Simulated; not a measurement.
HfSiO4 in space group I4_1/amd (No. 141; Hf on 4a, Si on 4b, O on 16h) at seven volumes, DFT-PBE with PAW potentials, shape and atoms relaxed at each. One row is withheld.

| V (Å³/atom) | P (GPa) | gap on the k-mesh (eV) |
|---|---|---|
| 10.070 | 24.89 | 5.82 |
| 10.402 | 15.16 | 5.65 |
| 10.734 | 6.91 | 5.49 |
| 11.066 | 0.01 | 5.33 |
| 11.398 | -5.72 | 5.17 |
| 11.730 | ? | ? |
| 12.062 | -14.09 | 4.85 |

Question: Fit the shown pressures and predict the withheld one.

Answer: P = (3/2)B₀(x^(7/2) − x^(5/2))[1 + (3/4)(B′ − 4)(x − 1)] with x = (V₀/V)^(2/3). Least squares on the six rows gives V₀ = 11.068 Å³/atom, B₀ = 206 GPa, B′ = 5.24. At V = 11.730, x = 0.9620 and P = -10.28 GPa. The run itself gave -10.40 GPa.

Question: Do the same for the gap.

Answer: A parabola in y = ln(V/V₀) gives E_g = 5.33 + (-5.4)y + (-2)y² eV; at y = 0.0581 that is 5.01 eV. The run gave 5.01 eV.

The PBE relaxation kept the symmetry of its start. The run is not spin-polarised. Spin–orbit coupling is left out wherever it is not named.

Potentials: the later of the program's two PAW sets.
